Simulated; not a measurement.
An input:

Input:
```yaml
crystal:
  lattice:
    - [-1.5108254791, 1.5108254791, 5.2823455318]
    - [1.5108254791, -1.5108254791, 5.2823455318]
    - [1.5108254791, 1.5108254791, -5.2823455318]
  atoms:
    - { symbol: Ti, position: [0.6636210696, 0.6636210696, 0.0] }
    - { symbol: Ti, position: [0.3363789304, 0.3363789304, 0.0] }
    - { symbol: Zn, position: [0.0, 0.0, 0.0] }
kpoints:
  mp_grid: { grid: [19, 19, 19] }
hamiltonian:
  xc: r2scan
  pseudopotentials: { kind: paw }
scf:
  occupations: { method: gaussian, width: 0.1 }
relax:
  f_tol: 0.01
  max_steps: 60
  cell: { stress_tol: 0.015 }
output: { eigenvalues: true }
```

How many symmetry operations and irreducible k-points will the run report?

16 operations, 550 of 6859 k-points.

With a cutoff of 500 eV, how many plane waves at Γ?

1215.

It took roughly 5 core-minutes on shared server cores.

Space group I4/mmm (MoSi2 type). The workflow started from a Materials Project entry (that database holds measured and hypothetical structures alike); the Crystallography Open Database copy checked does not list it. Whether it is the stable phase at ambient conditions was not checked. Symmetry was held in the r²SCAN relaxation; whether a distortion lowers the energy is not shown. No spin polarisation was allowed.

Potentials: the later of the program's two PAW sets.

The program is a plane-wave DFT code.
